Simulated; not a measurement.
Computed properties of LaCl₃

LaCl3:
```xyz
8
Lattice="7.5476 0.0000 0.0000 -3.7738 6.5364 0.0000 0.0000 0.0000 4.3791" Properties=species:S:1:pos:R:3 pbc="T T T"
La     3.7738     2.1788     3.2843
La     0.0000     4.3576     1.0948
Cl     1.9778     4.5527     3.2843
Cl     1.7960     1.9837     1.0948
Cl     4.5937     3.9892     1.0948
Cl    -0.8199     2.5473     3.2843
Cl    -1.1579     5.9729     3.2843
Cl     4.9317     0.5636     1.0948
```

Space group P6_3/m (No. 176); conventional cell a = b = 7.5476 Å, c = 4.3791 Å, α = β = 90.00°, γ = 120.00°.

Method: r²SCAN (plane waves, PAW). Geometry: relaxed at this level of theory. Other levels are named where they apply.

### Cell and energy

```json
{
  "volume_per_atom": "27.01 Å³",
  "density": "3.77 g/cm³",
  "Formation energy from the elements (no fitted shifts)": "-2.71 eV/atom"
}
```

### Electronic structure

```json
{
 "band_gap": "4.34 eV (indirect)",
 "valence_band_maximum": "at M",
 "conduction_band_minimum": "on the Γ–A line, 96 % of the way from Γ (2 equivalent valleys)",
 "smallest_direct_gap_on_the_standard_path": "4.42 eV",
 "hole_effective_mass": "1.3, 1.5, 2.8 mₑ (principal values)",
 "Hole effective mass with spin–orbit coupling": "1.1, 1.1, 1.3 mₑ (principal values)",
 "HSE06 gap on the r²SCAN cell": "5.76 eV",
 "Gap with spin–orbit coupling": "4.28 eV"
}
```

### Mechanics

```json
{
  "Bulk modulus (Birch–Murnaghan fit)": "33.1 GPa",
  "Pressure derivative B′": "5.3"
}
```

### Charges

```json
{
  "bader_charges": "La +2.15, Cl -0.72 e"
}
```

The first step of the workflow began from a Materials Project structure, measured or hypothetical; the Crystallography Open Database copy checked does not list it. Its standing as an ambient phase is unchecked. Symmetry was held in the r²SCAN relaxation; whether a distortion lowers the energy is not shown. The references are the lowest solids computed at this level, not always the standard phases (solids in place of the gases). Spin–orbit coupling is left out wherever it is not named.

Potentials: the later of the program's two PAW sets.
